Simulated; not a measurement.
# How far is this LiBH₄ from the hull?

All numbers below come from DFT PBE, scalar-relativistic, plane waves, PAW. All cells share a 420 eV cutoff and Γ-centred k meshes spaced at most about 0.3 Å⁻¹ (2π included). No spin polarisation.

Energies over the elements count from the elements' standard structures at the same level (H₂ as a molecule), with no fitted energy shifts.

All energies are static (0 K, no zero-point motion). With hydrogen, zero-point motion can shift formation energies by some tens of meV/atom.

The competitors are the elements and 6 reference phases of this chemical system (from databases or known types: B5H9, BH3, LiB, LiB3, LiBH4, LiH), relaxed at the same level; some compounds that the Crystallography Open Database lists (B3H4, B3H5, LiB5H5, LiB6H6) aren't among them, so the margin is a lower bound.

The candidate was reached from: 4-connected net, bridging atoms on its edges, bridges bent, changed on relaxing.

```
Li B H
1.0
    -2.46541    2.46541    3.40530
     2.46541   -2.46541    3.40530
     2.46541    2.46541   -3.40530
Li B H
1 1 4
Direct
  0.75000 0.25000 0.50000
  0.00000 0.00000 0.00000
  0.89652 0.09768 0.20116
  0.89652 0.69536 0.79884
  0.90232 0.10348 0.79884
  0.30464 0.10348 0.20116
```

Q: Is it stable, and against what?

A: Not the lowest form: another structure of the same formula lies lower. Its formation energy is -0.246 eV/atom. The lowest competing phase at this composition is this:

```tsv
phase	space group	source	share of atoms	ΔE_f (eV/atom)
LiBH4	Pnma (No. 62)	Materials Project	1.0000	-0.338
```

The candidate lies 92 meV/atom above this phase. Its margin to the true hull is at least that. The candidate matches no cell in the subsets of the Crystallography Open Database and the Materials Project at hand. It is metastable at best. Shaken at random and relaxed again it fell by 75 meV/atom, so it probably isn't a firm minimum.
